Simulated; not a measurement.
Consider the following.

In3SbTe2:
```cif
data_In3SbTe2
_chemical_formula_sum 'In3 Sb1 Te2'
_space_group_name_H-M_alt 'P 1'
_space_group_IT_number 1
_cell_length_a 7.63214
_cell_length_b 7.63214
_cell_length_c 7.63214
_cell_angle_alpha 146.389
_cell_angle_beta 132.014
_cell_angle_gamma 59.860
loop_
_space_group_symop_operation_xyz
  'x, y, z'
loop_
_atom_site_label
_atom_site_type_symbol
_atom_site_fract_x
_atom_site_fract_y
_atom_site_fract_z
_atom_site_occupancy
In1 In 0.00000 0.00000 0.00000 1
In2 In 0.65925 0.65925 0.00000 1
In3 In 0.34075 0.34075 0.00000 1
Sb1 Sb 0.50000 0.00000 0.50000 1
Te1 Te 0.17219 0.67219 0.50000 1
Te2 Te 0.82781 0.32781 0.50000 1
```

This is the PBE-relaxed structure.

### Question
All from plane-wave PAW PBE, unless another level is named. Give the electronic character.

### Answer
metallic (no gap).

### Question
Predict the formation energy from the elements (no fitted shifts).

### Answer
-0.21 eV/atom.

### Question
Next, the density of states at the Fermi level?

### Answer
0.32 states/eV per atom (mean over ±0.08 eV).

Space group Immm. The workflow started from a Materials Project entry (that database holds measured and hypothetical structures alike); the Crystallography Open Database copy checked does not list it. Whether it is the stable phase at ambient conditions was not checked. Symmetry was held in the PBE relaxation; whether a distortion lowers the energy is not shown. The references are the lowest solids computed at this level, not always the standard phases. Scalar-relativistic: spin–orbit coupling is off unless named, which matters more the heavier the elements.

Potentials: the later of the program's two PAW sets.
